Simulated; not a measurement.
A generated cell, not matched to a known phase here, of TaV: Cmme (No. 67), oS8; a = 3.176 Å, b = 4.541 Å, c = 8.546 Å, α = β = γ = 90.00°; Ta 4g (0.000, 0.750, 0.141); V 4g (0.000, 0.250, 0.393). Level of theory: PBEsol (plane waves to 420 eV, PAW, scalar-relativistic). Element references, the lowest calculated here: Ta (Im-3m), V (Im-3m).

Total energies (eV/atom, σ → 0; comparable only within this code, potentials and settings):

| phase | E (eV/atom) |
|---|---|
| TaV (Cmme) | -6345.843 |
| Ta (Im-3m) | -9806.499 |
| V (Im-3m) | -2885.289 |

### Question
What is the formation energy of this Cmme form of TaV from the elements?

### Answer
E_f = -6345.843 − [1 × (-9806.499) + 1 × (-2885.289)] / 2 = 0.05 eV/atom (0.1 eV per formula unit).

The positive sign means that this cell is unstable against separation into the elements at this level of theory, without thermal contributions. Values are rounded to 0.01 eV/atom. Not shown to be the ambient phase of their composition (a lower form may be missing, and a cell relaxed within its start's symmetry can be a saddle point): TaV (Cmme). Spin-orbit coupling is missing from these energies, which matters for elements this heavy. The compounds carry no spin polarisation.
